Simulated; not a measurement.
TiGe2 in space group P6/mmm (No. 191; Ti on 1a, Ge on 2d) at seven volumes, the unnamed program at the PBE level (PAW), shape and atoms relaxed at each. One row is withheld.

| V (Å³/atom) | P (GPa) |
|---|---|
| 15.259 | 11.02 |
| 15.762 | ? |
| 16.265 | 3.09 |
| 16.768 | 0.00 |
| 17.271 | -2.61 |
| 17.774 | -4.91 |
| 18.277 | -6.90 |

**Question.** Fit the shown pressures and predict the withheld one.

**Answer.** P = (3/2)B₀(x^(7/2) − x^(5/2))[1 + (3/4)(B′ − 4)(x − 1)] with x = (V₀/V)^(2/3). Least squares on the six rows gives V₀ = 16.770 Å³/atom, B₀ = 95.7 GPa, B′ = 4.19. At V = 15.762, x = 1.0422 and P = 6.76 GPa. The run itself gave 6.76 GPa.

The cell is a constructed one: a structure type filled with these elements; neither database checked (COD, Materials Project) lists it. COD files the formula under space group No. 70, so this cell is another polymorph or a model. Its standing as an ambient phase is unchecked. Symmetry was held in the PBE relaxation; whether a distortion lowers the energy is not shown. No spin polarisation was allowed.

Potentials: the later of the program's two PAW sets.
